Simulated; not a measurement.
Suppose Ti₂CuNi takes space group P-3m1 (No. 164), with Ti on 2d; Cu on 1a; Ni on 1b.

The calculation used DFT PBE, scalar-relativistic, plane waves, PAW. Cutoff 420 eV, Γ-centred mesh, Gaussian smearing, no spin polarisation.

Energies over the elements count from the elements' standard structures at the same level, with no fitted energy shifts.

Question: Predict the relaxed structure.

Answer:

Space group P-3m1 (No. 164). a = 3.886 Å, b = 3.886 Å, c = 4.836 Å, α = 90.00°, β = 90.00°, γ = 120.00°
```tsv
atom	site	symmetry	x	y	z
Ti	2d	3m.	0.3333	0.6667	0.7187
Cu	1a	-3m.	0.0000	0.0000	0.0000
Ni	1b	-3m.	0.0000	0.0000	0.5000
```

Ti has 3 Ni at 2.48 Å, 3 Cu at 2.62 Å and 3 Ti at 3.08 Å; around Cu lie 2 Ni at 2.42 Å and 6 Ti at 2.62 Å; around Ni lie 2 Cu at 2.42 Å and 6 Ti at 2.48 Å. Another local minimum with the same sites may exist.

Question: Where does its energy lie, and is it a metal?

Answer: The energy over the elements is +0.09 eV/atom and the gap on the 12×12×10 mesh of the 4-atom cell is 0 eV (a metal). The separate elements lie lower, so it is unstable against them.

The last run used Gaussian smearing of 0.10 eV. Trial moments died out on the coarse mesh, so the last step has no spin; another magnetic start might hold. Symmetry constrained the relaxation, so the result can be a saddle point.

Wall times with 4 atoms in the input, where recorded: PBE single point, 3.6 s; PBE cell relaxation (2 runs), 27 to 35 s each. They ran on 4 threads of Arm Neoverse V1. Launch command: `dft run input.yaml --threads 4 --pin off --max-ram 8192MiB --backend cpu --events-out ev --progress --plain --runs-dir out`. Each time covers all that its run computed. The hosts were shared with other jobs. The program was a development build.
